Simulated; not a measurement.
Mg₅Se and its competing phases

Method: DFT PBE, scalar-relativistic, plane waves, PAW. All cells share a 420 eV cutoff and Γ-centred k meshes spaced at most about 0.3 Å⁻¹ (about 0.25 or finer for metals, 2π included). No spin polarisation.

Formation energies are uncorrected and refer to the elements' standard structures at the same level.

These are static total energies at zero pressure. The reference form of Se is held partly by dispersion forces, which this level lacks.

The competitors are the elements and 3 reference phases of this chemical system (from databases or known types: Mg5Se, MgSe, MgSe2), relaxed at the same level; other known phases may be missing.

The candidate was reached from: random cell.

```yaml
crystal:
  lattice:
    - [-4.56722, 4.56722, 2.42149]
    - [4.56722, -4.56722, 2.42149]
    - [4.56722, 4.56722, -2.42149]
  atoms:
    - { symbol: Mg, position: [0.50000, 0.83124, 0.33124] }
    - { symbol: Mg, position: [0.50000, 0.16876, 0.66876] }
    - { symbol: Mg, position: [0.83124, 0.50000, 0.33124] }
    - { symbol: Mg, position: [0.16876, 0.50000, 0.66876] }
    - { symbol: Mg, position: [0.50000, 0.50000, 0.00000] }
    - { symbol: Se, position: [0.00000, 0.00000, 0.00000] }
```

Task: Into what would it decompose?

Result: Its formation energy is 0.299 eV/atom. The lowest competing mixture at this composition is this:

```tsv
phase	space group	source	share of atoms	ΔE_f (eV/atom)
Mg	-	element	0.6667	-0.0019
MgSe	P6_3mc (No. 186)	Materials Project	0.3333	-1.261
```

The lowest database cell of Mg (-0.0019) lies slightly below the reference, hence the non-zero entry.

The mixture lies at -0.422 eV/atom, and the candidate lies 0.72 eV/atom above it. The candidate matches no cell in the subsets of the Crystallography Open Database and the Materials Project at hand. The margin is far too high for a likely synthesis.
